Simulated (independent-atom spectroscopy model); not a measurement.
**Dy₃Pt₄: ion backscattering**

Material: Dy₃Pt₄, density 14.792 g/cm³ (from a DFT-relaxed cell). Simulated ion backscattering from a thin film (Rutherford cross sections with L'Ecuyer screening, mean atomic weights, no energy loss or resonances); ideal resolution, and atoms about as light as the ion give no peak.

Input settings:

```yaml
task: "rbs"
elements: ["Dy", "Pt"]
counts: [3, 4]
density: 14.792   # g/cm^3
ion: "He"
ion_energy: 2.0   # MeV
scattering_angle: 160   # deg
```

Conditions: 2 MeV ⁴He ions, scattering angle 160°.

| energy (keV) | assignment | relative intensity | kinematic factor | cross section (b/sr) |
| --- | --- | --- | --- | --- |
| 1818 | Dy | 53.9 | 0.9089 | 5.91 |
| 1847 | Pt | 100.0 | 0.9235 | 8.24 |

Question: How do the shares of the listed intensity compare with the atomic fractions?

Answer: Pt: 65.0 % of the intensity, 57.1 % of the atoms; Dy: 35.0 % of the intensity, 42.9 % of the atoms. The Rutherford cross section grows roughly as Z².
